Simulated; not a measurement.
According to plane-wave PAW r²SCAN, InPt$_{3}$C in the anti-perovskite structure (Pm-3m) relaxes to a = 4.223 Å. In has 12 nearest neighbours from 2.99 Å (cuboctahedral); C has 6 nearest neighbours from 2.11 Å (octahedral). Its formation energy from the elements is 0.22 eV/atom, with no fitted shifts.

Electronic character: metallic (no gap). Gap from r²SCAN with spin–orbit coupling: none (metallic).

An equation-of-state fit gives a bulk modulus of 2100 kbar.

The start of the workflow was typed in or built on a structure type; neither database checked (COD, Materials Project) lists it. Whether it is the stable phase at ambient conditions was not checked. Symmetry was held in the r²SCAN relaxation; whether a distortion lowers the energy is not shown. The run is not spin-polarised. Its formation energy is positive at this level, so the cell may be metastable or incomplete. The references are the lowest solids computed at this level, not always the standard phases. Scalar-relativistic: spin–orbit coupling is off unless named, which matters more the heavier the elements.

Potentials: the earlier of the program's two PAW sets. The files were generated under PBE; for other functionals the program regenerates the frozen cores, and for LDA and PBEsol the local potential too.
